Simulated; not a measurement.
TiP:
```
CELL_PARAMETERS angstrom
      3.07571     0.00000     0.00000
      0.00000     3.07571     0.00000
      0.00000     0.00000     3.07571
ATOMIC_POSITIONS crystal
  Ti 0.00000 0.00000 0.00000
  P  0.50000 0.50000 0.50000
```

This is the PBE-relaxed structure.

Task: All from DFT-PBE with PAW potentials, unless another level is named. Estimate the electronic character.

Result: metallic (no gap).

Task: What about the density of states at the Fermi level?

Result: 1.3 states/eV per atom (mean over ±0.08 eV).

Task: Give the formation energy from the elements (no fitted shifts).

Result: -0.74 eV/atom.

Space group Pm-3m (CsCl type). The cell is a constructed one: a structure type filled with these elements; neither database checked (COD, Materials Project) lists it. COD files the formula under space group No. 194, so this cell is another polymorph or a model. Whether it is the stable phase at ambient conditions was not checked. The cell was relaxed with PBE under the symmetry of its start; whether a distortion lowers the energy is not shown. No spin polarisation was allowed. The references are the lowest solids computed at this level, not always the standard phases.

Potentials: the earlier of the program's two PAW sets.
